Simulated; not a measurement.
Here is the system:

SrAgSF:
```cif
data_Ag2F2S2Sr2
_chemical_formula_sum 'Sr2 Ag2 S2 F2'
_space_group_name_H-M_alt 'P 1'
_space_group_IT_number 1
_cell_length_a 3.98251
_cell_length_b 3.98251
_cell_length_c 8.76814
_cell_angle_alpha 90.000
_cell_angle_beta 90.000
_cell_angle_gamma 90.000
loop_
_space_group_symop_operation_xyz
  'x, y, z'
loop_
_atom_site_label
_atom_site_type_symbol
_atom_site_fract_x
_atom_site_fract_y
_atom_site_fract_z
_atom_site_occupancy
Sr1 Sr 0.00000 0.50000 0.84240 1
Sr2 Sr 0.50000 0.00000 0.15760 1
Ag1 Ag 0.50000 0.50000 0.50000 1
Ag2 Ag 0.00000 0.00000 0.50000 1
S1 S 0.00000 0.50000 0.30645 1
S2 S 0.50000 0.00000 0.69355 1
F1 F 0.50000 0.50000 0.00000 1
F2 F 0.00000 0.00000 0.00000 1
```

This is the LDA-relaxed structure.

Problem. All from the unnamed program at the LDA level (PAW), unless another level is named. Give the Born charges (a third of the trace).

Solution. Sr +2.86, Ag +0.92, S -2.08, F -1.69 e.

Problem. Predict the electronic dielectric constant ε∞ (DFPT).

Solution. 5.92 (xx = yy), 4.55 (zz).

Problem. And the static dielectric constant ε0 (ions relaxed, cell fixed)?

Solution. 21.1 (xx = yy), 11.7 (zz).

Space group P4/nmm. The workflow started from a Materials Project entry (that database holds measured and hypothetical structures alike); the Crystallography Open Database copy checked does not list it. Its standing as an ambient phase is unchecked. The LDA relaxation kept the symmetry of its start; phonons on a q-mesh show no instability. No spin polarisation was allowed. Spin–orbit coupling is left out wherever it is not named.

Potentials: the later of the program's two PAW sets.
